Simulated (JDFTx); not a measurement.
An input for a modified build of JDFTx (Rb(110), linear PCM (GLSSA13), water, 2 M NaF; bohr, hartree) and the course of its log:

```
lattice \
  9.4327006098 -3.7861167842 0.0000000000 \
  0.0000000000 8.6395115961 0.0000000000 \
  0.0000000000 0.0000000000 38.1724677174
coords-type Lattice
ion Rb 0.5000000000 0.5000000000 -0.1034234680 0
ion Rb 0.0000000000 0.0000000000 0.1034234680 0
ion-species pseudo/rb_pbe_v1.upf
elec-cutoff 20 100
elec-ex-corr gga-PBE
coulomb-interaction Slab 001
coulomb-truncation-embed 0 0 0
kpoint-folding 6 6 1
elec-smearing Fermi 0.01
elec-n-bands 17
electronic-scf nIterations 100 energyDiffThreshold 1e-08
fluid LinearPCM
pcm-variant GLSSA13
fluid-solvent H2O
fluid-cation Na+ 2
fluid-anion F- 2
fluid-minimize nIterations 400 knormThreshold 1e-12
wavefunction read vac.wfns
elec-initial-eigenvals vac.eigenvals
dump-name f0.$VAR
dump End State Ecomponents EigStats BandEigs Forces ElecDensity IonicPositions Fillings Kpoints Dtot FluidDebug BoundCharge FluidDensity
```

```
[one cycle in 5 is shown, and the last three; fluid-solver lines are left out]
	FillingsUpdate:  mu: -0.057083416  nElectrons: 18.000000
SCF: Cycle:  0   F: -48.431271384879459   dF: -3.464e-03   |Residual|: 7.456e-03   |deigs|: 2.224e-03
	FillingsUpdate:  mu: -0.059845520  nElectrons: 18.000000
SCF: Cycle:  5   F: -48.433128551450878   dF: -2.498e-04   |Residual|: 3.881e-03   |deigs|: 6.637e-04
	FillingsUpdate:  mu: -0.059921881  nElectrons: 18.000000
SCF: Cycle: 10   F: -48.434455706452560   dF: +7.236e-05   |Residual|: 4.714e-03   |deigs|: 1.731e-04
	FillingsUpdate:  mu: -0.056033846  nElectrons: 18.000000
SCF: Cycle: 15   F: -48.431781890847631   dF: -6.771e-04   |Residual|: 4.031e-03   |deigs|: 2.170e-03
	FillingsUpdate:  mu: -0.056541969  nElectrons: 18.000000
SCF: Cycle: 20   F: -48.431604325867326   dF: +7.995e-04   |Residual|: 3.949e-03   |deigs|: 2.235e-03
	FillingsUpdate:  mu: -0.059244538  nElectrons: 18.000000
SCF: Cycle: 25   F: -48.437540184408128   dF: -1.350e-02   |Residual|: 1.120e-02   |deigs|: 3.738e-02
	FillingsUpdate:  mu: -0.059409324  nElectrons: 18.000000
SCF: Cycle: 30   F: -48.436888411930759   dF: -4.780e-04   |Residual|: 8.694e-03   |deigs|: 9.187e-04
	FillingsUpdate:  mu: -0.060331255  nElectrons: 18.000000
SCF: Cycle: 35   F: -48.432656175922098   dF: +9.559e-04   |Residual|: 3.931e-03   |deigs|: 1.484e-03
	FillingsUpdate:  mu: -0.055670565  nElectrons: 18.000000
SCF: Cycle: 40   F: -48.431585895296365   dF: -2.534e-04   |Residual|: 4.851e-03   |deigs|: 5.376e-04
	FillingsUpdate:  mu: -0.044706106  nElectrons: 18.000000
SCF: Cycle: 45   F: -48.427451029542830   dF: +7.139e-03   |Residual|: 1.339e-02   |deigs|: 1.952e-02
	FillingsUpdate:  mu: -0.059883197  nElectrons: 18.000000
SCF: Cycle: 50   F: -48.442556820666290   dF: +3.178e-03   |Residual|: 2.111e-02   |deigs|: 5.261e-03
	FillingsUpdate:  mu: -0.061119758  nElectrons: 18.000000
SCF: Cycle: 55   F: -48.436423019498946   dF: +3.822e-03   |Residual|: 5.750e-03   |deigs|: 8.654e-03
	FillingsUpdate:  mu: -0.048441584  nElectrons: 18.000000
SCF: Cycle: 60   F: -48.427885322726162   dF: +1.181e-05   |Residual|: 1.249e-02   |deigs|: 2.144e-04
	FillingsUpdate:  mu: -0.060126794  nElectrons: 18.000000
SCF: Cycle: 65   F: -48.434599530774221   dF: +3.272e-03   |Residual|: 4.642e-03   |deigs|: 4.738e-03
	FillingsUpdate:  mu: -0.057717673  nElectrons: 18.000000
SCF: Cycle: 70   F: -48.433630617335297   dF: +4.025e-04   |Residual|: 5.918e-03   |deigs|: 6.242e-04
	FillingsUpdate:  mu: -0.059416969  nElectrons: 18.000000
SCF: Cycle: 75   F: -48.436427496416592   dF: -4.603e-03   |Residual|: 7.213e-03   |deigs|: 6.605e-03
	FillingsUpdate:  mu: -0.055991418  nElectrons: 18.000000
SCF: Cycle: 80   F: -48.431649791819730   dF: -3.416e-03   |Residual|: 5.410e-03   |deigs|: 8.236e-03
	FillingsUpdate:  mu: -0.060710574  nElectrons: 18.000000
SCF: Cycle: 85   F: -48.439040883868685   dF: -4.187e-05   |Residual|: 9.365e-03   |deigs|: 1.800e-04
	FillingsUpdate:  mu: -0.045166682  nElectrons: 18.000000
SCF: Cycle: 90   F: -48.426274227716306   dF: +6.063e-03   |Residual|: 1.501e-02   |deigs|: 1.470e-02
	FillingsUpdate:  mu: -0.060525417  nElectrons: 18.000000
SCF: Cycle: 95   F: -48.435007128715576   dF: -4.952e-04   |Residual|: 4.940e-03   |deigs|: 6.391e-04
	FillingsUpdate:  mu: -0.059482615  nElectrons: 18.000000
SCF: Cycle: 97   F: -48.434096701282179   dF: -2.253e-03   |Residual|: 4.355e-03   |deigs|: 6.726e-03
	FillingsUpdate:  mu: -0.059377515  nElectrons: 18.000000
SCF: Cycle: 98   F: -48.434046218056530   dF: +5.048e-05   |Residual|: 4.337e-03   |deigs|: 2.109e-04
	FillingsUpdate:  mu: -0.059016721  nElectrons: 18.000000
SCF: Cycle: 99   F: -48.433726365569257   dF: +3.199e-04   |Residual|: 4.014e-03   |deigs|: 1.462e-03
SCF: None of the convergence criteria satisfied after 100 iterations.
IonicMinimize: Iter:   0  F: -48.433726365569257  |grad|_K:  0.000e+00
IonicMinimize: Converged (|grad|_K<1.000000e-04).
```

This run gave no converged result. The electronic loop ended without meeting its threshold, so the last energy, levels and forces aren't results.
